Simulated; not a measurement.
# Data sheet: SiO$_{2}$ (DFT)

SiO₂:
```cif
data_O4Si2
_chemical_formula_sum 'Si2 O4'
_space_group_name_H-M_alt 'Pn-3m :1'
_space_group_IT_number 224
_space_group_name_Hall 'P 4n 2 3 -1n'
_cell_length_a 3.75579
_cell_length_b 3.75579
_cell_length_c 3.75579
_cell_angle_alpha 90.000
_cell_angle_beta 90.000
_cell_angle_gamma 90.000
loop_
_atom_site_label
_atom_site_type_symbol
_atom_site_symmetry_multiplicity
_atom_site_Wyckoff_symbol
_atom_site_fract_x
_atom_site_fract_y
_atom_site_fract_z
_atom_site_occupancy
Si1 Si 2 a 0.00000 0.00000 0.00000 1
O1 O 4 b 0.25000 0.25000 0.25000 1
```

Space group Pn-3m (No. 224); conventional cell a = b = c = 3.756 Å, α = β = γ = 90.00°.

Method: LDA (plane waves, PAW). The cell and atoms are relaxed at this level. Other levels are named where they apply.

Cell and energy:

```yaml
volume_per_atom: 8.83 Å³
density: 3.77 g/cm³
Formation energy from the elements (no fitted shifts): -2.66 eV/atom
```

Electronic structure:

```yaml
band_gap: 5.08 eV (indirect)
valence_band_maximum: at R
conduction_band_minimum: at Γ
smallest_direct_gap_on_the_standard_path: 5.67 eV
electron_effective_mass: 0.43 mₑ (isotropic)
```

Mechanics:

```yaml
Bulk modulus (Birch–Murnaghan fit): 304 GPa
Pressure derivative B′: 4.0
Elastic constants (relaxed ions, GPa): C11 = 382, C12 = 266, C44 = 234
mechanical_stability: stable (all eigenvalues of C positive)
hill_bulk_and_shear_moduli: 304 and 135 GPa
Young's modulus: 352 GPa
Poisson's ratio: 0.31
debye_temperature_from_the_elastic_constants: 963 K
```

Dielectric response:

```yaml
Electronic dielectric constant ε∞ (DFPT): 3.33
Static dielectric constant ε0 (ions relaxed, cell fixed): 9.96
Born charges (a third of the trace): Si +3.87, O -1.93 e
```

Phonons:

```yaml
Highest zone-centre frequency (without LO–TO term): 1084 cm⁻¹
zone_centre_stability: no imaginary mode at Γ
dynamical_stability_on_the_path: stable (no imaginary branch)
zero_point_energy: 104.1 meV/atom
Vibrational entropy at 300 K: 11.0 J/(K·mol of atoms)
```

The workflow started from a Materials Project entry (that database holds measured and hypothetical structures alike); the Crystallography Open Database copy checked does not list it. It is not the phase usual at ambient conditions (space group No. 92, 152, 154). The cell was relaxed with LDA under the symmetry of its start. The references are the lowest solids computed at this level, not always the standard phases (solids in place of the gases).

Potentials: the earlier of the program's two PAW sets. The files were generated under PBE; for other functionals the program regenerates the frozen cores, and for LDA and PBEsol the local potential too.
